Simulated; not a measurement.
Relaxed-ion elastic tensor of Mg in space group P6/mmm (No. 191; Mg on 2e, Mg on 2d, Mg on 3f) in GPa (Voigt order), PBEsol in a plane-wave PAW code; density 1.74 g/cm³, 23.25 Å³ per atom.

```
62.7  26.0  15.3   0.0   0.0   0.0
26.0  62.7  15.3   0.0   0.0   0.0
15.3  15.3  76.1   0.0   0.0   0.0
 0.0   0.0   0.0   0.3   0.0   0.0
 0.0   0.0   0.0   0.0   0.3   0.0
 0.0   0.0   0.0   0.0   0.0  18.4
```

Is the crystal mechanically stable?

On the edge, within the error: the smallest eigenvalue of C is 0.3 GPa.

Work out the Voigt and Reuss bounds. Is their mean of use?

K_V = 35.0, K_R = 35.0; G_V = 13.4, G_R = 0.6 GPa. The bounds lie so far apart that a Hill average or a Debye temperature from it would say little.

The start of the workflow was typed in or built on a structure type; the Crystallography Open Database copy checked does not list it. It is not the phase usual at ambient conditions (space group No. 194). The cell was relaxed with PBEsol under the symmetry of its start; of distortions, only those at the zone centre were tested. As this level gives no gap, shear constants depend on the k-mesh and smearing (Fermi–Dirac, 0.1 eV here).

Potentials: the earlier of the program's two PAW sets. The files were generated under PBE; for other functionals the program regenerates the frozen cores, and for LDA and PBEsol the local potential too.
